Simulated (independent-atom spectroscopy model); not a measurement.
# Cu₂Te₂PbCl₂O₆: ion backscattering

Material: Cu₂Te₂PbCl₂O₆, density 5.588 g/cm³ (from a DFT-relaxed cell). Simulated ion backscattering from a thin film (Rutherford cross sections with L'Ecuyer screening, mean atomic weights, no energy loss or resonances); ideal resolution, and atoms about as light as the ion give no peak.

Conditions: 2.3 MeV ⁴He ions, scattering angle 170°.

```
energy (keV)  assignment  relative intensity  kinematic factor  cross section (b/sr)
         834           O                 5.1            0.3625                0.0560
        1466          Cl                 8.5            0.6375                 0.280
        1791          Cu                25.1            0.7785                 0.827
        2031          Te                80.9            0.8829                  2.66
        2130          Pb               100.0            0.9262                  6.58
```
